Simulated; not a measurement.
The relaxed structure here is a generated cell of Ge: the first start was made by a random draw of sites in a space group, and the end was not matched to a known phase here, so it may be hypothetical. Known forms of Ge include space group No. 227.

The end point of a relaxation of Ge. Level of theory: PBEsol (plane waves to 420 eV, PAW, scalar-relativistic).

```cif
data_Ge4
_chemical_formula_sum 'Ge4'
_space_group_name_H-M_alt 'P 1'
_space_group_IT_number 1
_cell_length_a 3.80910
_cell_length_b 3.80910
_cell_length_c 6.22336
_cell_angle_alpha 90.000
_cell_angle_beta 90.000
_cell_angle_gamma 120.000
loop_
_space_group_symop_operation_xyz
  'x, y, z'
loop_
_atom_site_label
_atom_site_type_symbol
_atom_site_fract_x
_atom_site_fract_y
_atom_site_fract_z
_atom_site_occupancy
Ge1 Ge 0.00000 0.00000 0.00000 1
Ge2 Ge 0.00000 0.00000 0.50000 1
Ge3 Ge 0.33333 0.66667 0.75000 1
Ge4 Ge 0.66667 0.33333 0.25000 1
```

Find the space group and the Wyckoff positions (tolerance 0.01 Å).

Space group P6₃/mmc (No. 194); a = 3.809 Å, b = 3.809 Å, c = 6.223 Å, α = 90.00°, β = 90.00°, γ = 120.00°

```csv
atom,site,symmetry,x,y,z
Ge,2a,-3m.,0.0000,0.0000,0.0000
Ge,2d,-6m2,0.6667,0.3333,0.2500
```

Give the shortest distances between elements (the closest pairs, up to four, under 3.6 Å).

Ge–Ge 2.69 Å.

The volume per atom is 19.55 Å³ and the band gap is no gap (metallic). The density of states at the Fermi level is about 0.43 states/eV/atom (0.05 eV Fermi–Dirac broadening, 14×14×8 k-mesh).

No spin polarisation in the result.

The run could not lose the symmetry of its start, so the end can be a saddle point.
